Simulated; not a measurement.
LaCl3 (P6_3/m), relaxed and computed with several functionals (plane waves, PAW).

```tsv
functional	a (Å)	c (Å)	V (Å³/atom)	gap (eV)	ΔH_f (eV/atom)
r²SCAN	7.548	4.379	27.01	4.34	-2.71
PBE	7.607	4.378	27.42	3.68	-2.42
LDA	7.315	4.278	24.78	3.90	-2.46
```

Standing as an ambient phase not checked: LaCl3, P6_3/m (La on 2c, Cl on 6h). All cells were relaxed under the symmetry of their starts (and spin orders); stability against distortions was not tested throughout. Spin–orbit coupling is left out wherever it is not named.

Potentials: the later of the program's two PAW sets.

The program is a plane-wave DFT code.

Formation energies count from the lowest solids of the elements computed at the same level, not from gases.
